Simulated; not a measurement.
Ba:
```
CELL_PARAMETERS angstrom
      3.44634    -2.44633     0.00000
      3.44634     2.44633     0.00000
      0.00000     0.00000     6.90187
ATOMIC_POSITIONS crystal
  Ba 0.74993 0.25007 0.25000
  Ba 0.25007 0.74993 0.75000
```

Relaxed with PBEsol. Special points in fractions of this cell's reciprocal vectors: Γ (0.000, 0.000, 0.000); Y (0.500, 0.500, 0.000); F0 (0.376, 0.624, 0.000); Δ0 (-0.376, 0.376, 0.000); Z (0.000, 0.000, 0.500); B0 (-0.376, 0.376, 0.500); G0 (0.376, 0.624, 0.500); T (0.500, 0.500, 0.500); S (0.000, 0.500, 0.000); R (0.000, 0.500, 0.500).

**Question.** List the band energies nearest the Fermi level at these points for DFT-PBEsol with PAW potentials.

**Answer.** In eV from the Fermi level; about four levels below and three above (degenerate sets whole), none deeper than 8.9 eV; points with the same levels are listed once.

```csv
k,below,above
Γ,-2.77 -0.93,0.68 1.52 1.92
Y,-0.93 -0.62 -0.62,0.68 1.53 3.48
F0,-0.30 -0.29 -0.29,0.55 1.15 2.94
Z,-1.68 -1.68,1.18 1.18 1.20 1.20
B0,–,0.32 0.32 0.33 0.33
T,-0.25 -0.25,0.22 0.22 1.87 1.87
S,-0.37 -0.37,0.52 0.53 0.95 0.95
R,-0.93 -0.93,0.70 0.70 1.51 1.51
```

Space group I4/mmm (nearly bcc (W type)). The cell lies within 0.08 Å of space group Im-3m (bcc (W type)), so the lower symmetry may be a remainder of the relaxation. The cell was relaxed with PBEsol under the symmetry of its start. Point labels and valley counts follow the cell and symmetry of the run, lower than the named group. Spin–orbit coupling is left out wherever it is not named.

Potentials: the earlier of the program's two PAW sets. The files were generated under PBE; for other functionals the program regenerates the frozen cores, and for LDA and PBEsol the local potential too.
